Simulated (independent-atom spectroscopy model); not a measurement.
X-ray reflectivity of V / Al / Zr / SiC

Calculated: specular X-ray reflectivity by Parratt recursion with Névot-Croce roughness and Henke factors; no beam divergence or background; θ is the grazing angle of incidence, not 2θ. Photon energy 8047.8 eV; layers from the top.

```tsv
layer	density (g/cm³)	thickness (nm)	roughness of its top (nm)
V	5.59	19.6	0.76
Al	2.59	7.31	0.57
Zr	5.56	8.29	0.14
SiC	3.21	substrate	0.24
```

(θ (°), log₁₀ R): (0.080, -0.02), (0.110, -0.03), (0.140, -0.04), (0.170, -0.05), (0.200, -0.07), (0.230, -0.08), (0.260, -0.11), (0.290, -0.19), (0.320, -0.28), (0.350, -0.43), (0.380, -1.17), (0.410, -1.47), (0.440, -1.01), (0.470, -1.28), (0.500, -2.02), (0.530, -2.19), (0.560, -2.20), (0.590, -2.32), (0.620, -2.20), (0.650, -2.24), (0.680, -2.53), (0.710, -2.64), (0.740, -2.64), (0.770, -3.10), (0.800, -3.93), (0.830, -2.69), (0.860, -2.42), (0.890, -2.54), (0.920, -3.08), (0.950, -4.19), (0.980, -3.29), (1.010, -3.10), (1.040, -3.25), (1.070, -3.49), (1.100, -3.72), (1.130, -4.22), (1.160, -4.83), (1.190, -3.95), (1.220, -3.78), (1.250, -4.16)

The reflectivity stays below one half from 0.35° on. Away from its ends the grid shows 5 minima deeper than 0.02 in log₁₀ R, and log₁₀ R is -4.2 at 1.25°.
